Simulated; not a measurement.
A starting guess for TeMo:

```yaml
crystal:
  lattice:
    - [4.89319, 0.00000, 0.00000]
    - [0.00000, 3.23885, 0.00000]
    - [0.00000, 0.00000, 4.99485]
  atoms:
    - { symbol: Mo, position: [0.25000, 0.00000, 0.81200] }
    - { symbol: Mo, position: [0.75000, 0.00000, 0.18800] }
    - { symbol: Te, position: [0.25000, 0.50000, 0.31300] }
    - { symbol: Te, position: [0.75000, 0.50000, 0.68700] }
```

**Question.** What pressure and largest force component does PBE in a plane-wave PAW code find here?

**Answer.** -4.7 GPa and 2.13 eV/Å.

**Question.** Cell and atoms are relaxed under the start's symmetry. What changes?

**Answer.** The volume shrinks by 6.2 % and the energy changes by -251 meV/atom; space group Pm-3m (from Pmma). Structure at the end of this first relaxation, on a coarse k-mesh:
```yaml
crystal:
  lattice:
    - [4.71948, 0.00000, 0.00000]
    - [0.00000, 3.33503, 0.00000]
    - [0.00000, 0.00000, 4.71906]
  atoms:
    - { symbol: Mo, position: [0.25000, 0.00000, 0.75052] }
    - { symbol: Mo, position: [0.75000, 0.00000, 0.24948] }
    - { symbol: Te, position: [0.25000, 0.50000, 0.25000] }
    - { symbol: Te, position: [0.75000, 0.50000, 0.75000] }
```

The start of the workflow was typed in or built on a structure type; neither database checked (COD, Materials Project) lists it. Its standing as an ambient phase is unchecked. The cell was relaxed with PBE under the symmetry of its start; whether a distortion lowers the energy is not shown. No spin polarisation was allowed. Its formation energy is positive at this level, so the cell may be metastable or incomplete. Spin–orbit coupling is left out wherever it is not named.

Potentials: the later of the program's two PAW sets.
